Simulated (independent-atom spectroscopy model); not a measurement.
Simulated: refractive index n = 1 − δ + i β from Henke atomic scattering factors, independent atoms; the tables cover 30 eV to 30 keV.

The intended calculation: LiPt₃, density 17.188 g/cm³, photon energy 6930.3 eV.

Question: This was typed. What does the program do?

```yaml
formula: Li3Pt
density: 17.188   # g/cm3
photon_energy: 6930.3   # eV
```

Answer: It runs and returns δ = 5.738e-05, β = 6.290e-06. The atom counts were typed in reverse order, Li₃Pt for LiPt₃. The sound input gives δ = 5.673e-05 and β = 6.879e-06.
